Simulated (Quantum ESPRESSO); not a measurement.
# Li6MgBr8: field gradients at the nuclei

```yaml
crystal:
  lattice:
    - [0.00000, 5.45922, 5.45922]
    - [5.45922, 0.00000, 5.45922]
    - [5.45922, 5.45922, 0.00000]
  atoms:
    - { symbol: Li, position: [0.00000, 0.50000, 0.00000] }
    - { symbol: Li, position: [0.50000, 0.00000, 0.00000] }
    - { symbol: Li, position: [0.50000, 0.00000, 0.50000] }
    - { symbol: Li, position: [0.00000, 0.50000, 0.50000] }
    - { symbol: Li, position: [0.00000, 0.00000, 0.50000] }
    - { symbol: Li, position: [0.50000, 0.50000, 0.00000] }
    - { symbol: Mg, position: [0.00000, 0.00000, 0.00000] }
    - { symbol: Br, position: [0.25000, 0.25000, 0.25000] }
    - { symbol: Br, position: [0.75000, 0.75000, 0.75000] }
    - { symbol: Br, position: [0.24447, 0.75553, 0.24447] }
    - { symbol: Br, position: [0.75553, 0.24447, 0.75553] }
    - { symbol: Br, position: [0.24447, 0.75553, 0.75553] }
    - { symbol: Br, position: [0.75553, 0.24447, 0.24447] }
    - { symbol: Br, position: [0.24447, 0.24447, 0.75553] }
    - { symbol: Br, position: [0.75553, 0.75553, 0.24447] }
```
Geometry: a computed entry of the Materials Project; it was not checked against measured cells. It is Li6MgBr8 in Fm-3m; whether this form has been observed was not checked. Stability against distortions was not tested.

Principal values are ordered |Vxx| ≤ |Vyy| ≤ |Vzz|, η = (Vxx − Vyy)/Vzz, and C_Q = eQVzz/h is given by its size. Cores are frozen. Against all-electron runs on small test molecules, this scheme's |Vzz| missed by −5 % on Br. The structure is static (0 K, no zero-point motion).

Quadrupole moments taken as inputs (sizes, barn, from the tables of PySCF and pymatgen): ⁷Li 0.0401, ²⁵Mg 0.199, ⁷⁹Br 0.313.

What do the calculations give at each independent site (field gradients by a PBE PAW density (pw.x of a modified build of Quantum ESPRESSO, JTH datasets) with the all-electron reconstruction of Petrilli and co-workers, 20 Ha, k-mesh 4×4×4 through Γ)?


```tsv
site	site symmetry	Vzz (a.u.)	η_Q	∣C_Q∣ (MHz)
Li (atoms 1, 2, 3, 4, 5, 6)	mmm	under 0.02	–	under 0.19 (⁷Li)
Mg (atom 7)	m-3m	0	–	0 (²⁵Mg)
Br1 (atoms 8, 9)	-43m	0	–	0 (⁷⁹Br)
Br2 (atoms 10, 11, 12, 13, 14, 15)	4mm	0.128	0.00	9.38 (⁷⁹Br)
```
